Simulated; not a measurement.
Is this BaBe6H12 stable against decomposition?

Computed with DFT PBE, scalar-relativistic, plane waves, PAW. Settings: cutoff 420 eV, Γ-centred meshes spaced at most about 0.3 Å⁻¹, and about 0.25 Å⁻¹ or finer for metals (2π included), Gaussian smearing. No spin polarisation.

Energies over the elements count from the elements' standard structures at the same level (H₂ as a molecule), with no fitted energy shifts.

Temperature and zero-point effects are left out. With hydrogen, zero-point motion can shift formation energies by some tens of meV/atom.

The competitors are the elements and 2 reference phases of this chemical system (from databases or known types: BaH2, BeH2), relaxed at the same level; other known phases may be missing.

The candidate was reached from: 4-connected net, bridging atoms on its edges, guests in its cages.

```
Ba Be H
1.0
    -3.50729    3.50729    3.50729
     3.50729   -3.50729    3.50729
     3.50729    3.50729   -3.50729
Ba Be H
1 6 12
Cartesian
  0.0000 0.0000 0.0000
  0.0000 3.5073 1.7536
  3.5073 0.0000 1.7536
  1.7536 3.5073 0.0000
  0.0000 1.7536 3.5073
  1.7536 0.0000 3.5073
  3.5073 1.7536 0.0000
  1.4287 3.5073 1.4287
  0.0000 2.0786 2.0786
  -1.4287 3.5073 1.4287
  3.5073 1.4287 -1.4287
  1.4287 3.5073 -1.4287
  3.5073 -1.4287 1.4287
  2.0786 0.0000 2.0786
  3.5073 1.4287 1.4287
  -1.4287 1.4287 3.5073
  2.0786 2.0786 0.0000
  1.4287 1.4287 3.5073
  1.4287 -1.4287 3.5073
```

Question: Is it stable, and against what?

Answer: Not stable. Its formation energy is 0.007 eV/atom. The lowest competing mixture at this composition is this:

```
phase    space group             source  share of atoms  ΔE_f (eV/atom)
   Be              -            element          0.0526           0.000
 BaH2  Pnma (No. 62)  Materials Project          0.1579          -0.511
 BeH2  Ibam (No. 72)  Materials Project          0.7895          -0.053
```

The mixture lies at -0.123 eV/atom, and the candidate lies 130 meV/atom above it (129 meV/atom from unrounded values). The candidate matches no cell in the subsets of the Crystallography Open Database and the Materials Project at hand. It is metastable at best. Whether it is a true minimum wasn't tested by phonons.
